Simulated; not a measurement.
Li (bcc (W type)), relaxed and computed with several functionals (plane waves, PAW).

| functional | a (Å) | B₀ by P(V) fit (GPa) |
|---|---|---|
| PBEsol | 3.434 | 13.7 |
| PBE | 3.435 | 13.9 |
| LDA | 3.363 | 15.1 |
| r²SCAN | (withheld) | (withheld) |

**Question.** Fill in the missing entries.

**Answer.** 
- r²SCAN, a (Å): 3.476
- r²SCAN, B₀ by P(V) fit (GPa): 13.1

All cells were relaxed under the symmetry of their starts (and spin orders); stability against distortions was not tested throughout.

Potentials: the earlier of the program's two PAW sets. The files were generated under PBE; for other functionals the program regenerates the frozen cores, and for LDA and PBEsol the local potential too.

The program is a plane-wave DFT code.
